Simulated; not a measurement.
**H$_{2}$Si$_{9}$ as a free-standing sheet: computed properties**

H$_{2}$Si$_{9}$:
```xyz
22
Lattice="3.8724 0.0000 0.0000 0.0000 5.4708 0.0000 0.0000 0.0000 62.0000" Properties=species:S:1:pos:R:3 pbc="T T F"
Si     2.9043     4.8001    23.2886
Si     0.9681     0.6707    23.2886
Si     0.9681     2.0529    25.2038
Si     2.9043     3.4179    25.2038
Si     2.9043     4.7875    27.1343
Si     0.9681     0.6834    27.1343
Si     0.9681     2.0520    29.0670
Si     2.9043     3.4189    29.0670
Si     2.9043     4.7875    31.0000
Si     0.9681     0.6834    31.0000
Si     0.9681     2.0520    32.9330
Si     2.9043     3.4189    32.9330
Si     2.9043     4.7875    34.8657
Si     0.9681     0.6834    34.8657
Si     0.9681     2.0529    36.7962
Si     2.9043     3.4179    36.7962
Si     2.9043     4.8001    38.7114
Si     0.9681     0.6707    38.7114
H      2.9043     3.9298    22.0616
H      0.9681     1.5410    22.0616
H      2.9043     3.9298    39.9384
H      0.9681     1.5410    39.9384
```
Free-standing layer in the xy plane with vacuum along z and no interaction between images.

Method: the unnamed program at the PBE level (PAW). Lattice and atoms are relaxed at this level; other levels are named.

### Structure

| Quantity | Result |
|---|---|
| In-plane lattice | a = 3.872 Å, b = 5.471 Å |
| Distance between the outermost nuclei | 17.88 Å |

### Electronic structure

| Item | Result |
|---|---|
| Band gap | 0.863 eV (indirect, but barely: the direct gap at Γ is 0.865 eV) |
| Valence-band maximum | at Γ |
| Conduction-band minimum | on the Y–Γ line, 86 % of the way from Y |
| Ionisation potential (Kohn–Sham) | 4.66 eV |
| Electron affinity (Kohn–Sham) | 3.80 eV |
| Electron effective mass, in the valley on the Y–Γ line, 86 % of the way from Y | 0.12 along x, 4.5 along y (mₑ) |
| Hole effective mass, in the valley at Γ | 0.11 along x, 0.30 along y (mₑ) |
| HSE06 gap on the PBE cell | 1.44 eV |
| HSE06 ionisation potential | 5.02 eV |

Space group Pmma (H-ended (110) sheet of 9 planes). The layer was typed in or built on a layer type; whether it exists free-standing was not checked. The cell was relaxed with PBE under the symmetry of its start; whether a distortion lowers the energy is not shown.

Potentials: the later of the program's two PAW sets.
